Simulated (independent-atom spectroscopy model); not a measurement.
## X-ray reflectivity of Ni / Cu / GaN

Model calculation of the specular X-ray reflectivity by Parratt recursion with Névot-Croce roughness and Henke factors; no beam divergence or background; θ is the grazing angle of incidence, not 2θ. Photon energy 8047.8 eV; layers from the top.

```
layer  density (g/cm³)  thickness (nm)  roughness of its top (nm)
   Ni             7.58             5.6                       0.33
   Cu             7.99            1.69                       0.56
  GaN             6.15       substrate                       0.56
```

```tsv
θ (°)	log₁₀ R
0.1	-0.01
0.15	-0.01
0.2	-0.01
0.25	-0.02
0.3	-0.03
0.35	-0.27
0.4	-0.64
0.45	-0.96
0.5	-1.28
0.55	-1.61
0.6	-1.95
0.65	-2.25
0.7	-2.44
0.75	-2.52
0.8	-2.53
0.85	-2.56
0.9	-2.60
0.95	-2.68
1	-2.80
1.05	-2.94
1.1	-3.12
1.15	-3.31
1.2	-3.49
1.25	-3.63
1.3	-3.69
1.35	-3.69
1.4	-3.68
1.45	-3.68
1.5	-3.71
1.55	-3.76
1.6	-3.84
1.65	-3.95
1.7	-4.07
1.75	-4.20
1.8	-4.32
1.85	-4.42
1.9	-4.48
1.95	-4.51
2	-4.52
2.05	-4.54
2.1	-4.58
2.15	-4.62
2.2	-4.69
2.25	-4.77
2.3	-4.86
2.35	-4.95
2.4	-5.03
2.45	-5.10
2.5	-5.15
2.55	-5.19
```

The reflectivity stays below one half from 0.4° on. Away from its ends the grid shows no minima deeper than 0.02 in log₁₀ R, and log₁₀ R is -5.2 at 2.55°.
